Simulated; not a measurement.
Run, ZrS

Input file of the program:

```yaml
crystal:
  lattice:
    - [0.0, 2.630678, 2.630678]
    - [2.630678, 0.0, 2.630678]
    - [2.630678, 2.630678, 0.0]
  atoms:
    - { symbol: S, position: [0.0, 0.0, 0.0] }
    - { symbol: Zr, position: [0.5, 0.5, 0.5] }
  symmetry: { tolerance: 0.0003 }
kpoints:
  mp_grid: { grid: [11, 11, 11], shift: [0, 0, 0] }
  band_path:
    path:
      - [0.0, 0.0, 0.0]
      - [0.5, 0.0, 0.5]
      - [0.625, 0.25, 0.625]
      - [0.375, 0.375, 0.75]
      - [0.0, 0.0, 0.0]
      - [0.5, 0.5, 0.5]
      - [0.5, 0.25, 0.75]
      - [0.5, 0.0, 0.5]
    npoints: 8
magnetization:
  spin_polarized: false
scf:
  occupations: { method: fermi_dirac, width: 0.0877 }
  lower_state_search: "off"
  max_iter: 200
hamiltonian:
  pseudopotentials: { kind: paw }
  xc: r2scan
basis:
  ecutwfc: 500
  fft_grid_basis: typed
output:
  forces: true
  stress: true
  eigenvalues: true
  bader: true
  populations: true
  elf: true
  write_potential: true
  volumetric_format: npy
  dos:
    e_range: [-12, 8]
    de: 0.05
    projected: { site_lists: { S: [S], Zr: [Zr] } }
checkpoint:
  read: saved_state
```

The run starts from an earlier solution of this cell. 

Parts of the output:

```
SCF iter   1: F=-5103.9775 eV  Δρ=9.72e-4  dr2=1.88e-4  dr2_τ=7.96e-4
SCF iter   2: F=-5103.9776 eV  Δρ=6.10e-4  dr2=8.52e-5  dr2_τ=1.36e-5
SCF iter   3: F=-5103.9776 eV  Δρ=1.20e-4  dr2=4.68e-6  dr2_τ=1.43e-6
SCF iter   4: F=-5103.9776 eV  Δρ=4.72e-5  dr2=3.37e-7  dr2_τ=6.09e-8
SCF iter   5: F=-5103.9776 eV  Δρ=6.55e-6  dr2=8.60e-9  dr2_τ=1.30e-9
Free energy (F): -5103.9776 eV
Harris-Foulkes:  -5103.9776 eV  (|F-HF|=2.87e-8)
Internal energy: -5103.9383 eV  (E = F + TS)
E sigma→0 (E₀):  -5103.9580 eV
Entropy (-TS):   -0.0393 eV (-19.640 meV/atom)
Fermi energy:    14.7193 eV
--- Per-component energies (eV) ---
  E_band       = -86.0990
  E_kinetic    = 443.3903
  E_local      = -701.2403  (includes V_loc(G=0)·N_el)
  E_nonlocal   = 107.3536
  E_hartree    = 220.8127
  E_xc         = -249.3209
  E_vxc        = -307.7952  (∫ρ·V_xc dr)
  E_paw        = -3580.5869  (= ΣΔE_a)
  E_vpaw       = -86.0846  (= ΣTr[D̂ρ^β])
  E_aug_tail   = 0.0000  (compensation charges beyond the density's cutoff)
  E_vtau       = 16.6530  (kinetic-family band-sum trace: ∫τ·v_τ [+ j·A + Jᵃ·Aᵃ] dr)
  E_ewald      = -1344.0722
  E_core_change = -0.2745  (= ΣΔE_core)
  E_smearing   = -0.0393  (= −TS)
--- Forces (eV/Å), atoms counted from 1 ---
  atom   1  S      0.0000     0.0000     0.0000
  atom   2  Zr     0.0000     0.0000     0.0000
--- Stress (GPa, compression-positive) ---
       -2.6732       0.0000       0.0000
        0.0000      -2.6732       0.0000
        0.0000       0.0000      -2.6732
  P = ⅓ Tr σ = -2.6732 GPa (-26.732 kbar)
```

Origin: a known structure type with other elements, at an estimated volume, so it need not be a known compound. Caveats: many states at the Fermi level without spin polarisation, so a magnetic state may lie lower.

Cost: the run behind this (2 atoms in its input) took 23 s of wall time on one thread (processor not recorded). The program was a development build.
